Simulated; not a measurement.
Input:

SiO2:
Space group P-3m1 (No. 164); a = b = 2.6865 Å, c = 4.5996 Å, α = β = 90.00°, γ = 120.00°

| atom | site | symmetry | x | y | z |
|---|---|---|---|---|---|
| Si | 1a | -3m. | 0.0000 | 0.0000 | 0.0000 |
| O | 2d | 3m. | 0.3333 | 0.6667 | 0.1991 |

This is the PBE+D3(BJ)-relaxed structure.

### Question
All from DFT-PBE+D3(BJ) with PAW potentials, unless another level is named. Predict the static dielectric constant ε0 (ions relaxed, cell fixed).

### Answer
9.21 (xx = yy), 2.98 (zz).

### Question
Predict the electronic dielectric constant ε∞ (DFPT).

### Answer
3.23 (xx = yy), 2.36 (zz).

### Question
What about the Bader charges?

### Answer
Si +3.24, O -1.62 e.

### Question
Predict the Born charges (a third of the trace).

### Answer
Si +3.33, O -1.67 e.

A made-up cell: these elements were put on the sites of a structure type; neither database checked (COD, Materials Project) lists it. It is not the phase usual at ambient conditions (space group No. 92, 152, 154). Symmetry was held in the PBE+D3(BJ) relaxation; phonons on a q-mesh show no instability.

Potentials: the later of the program's two PAW sets.
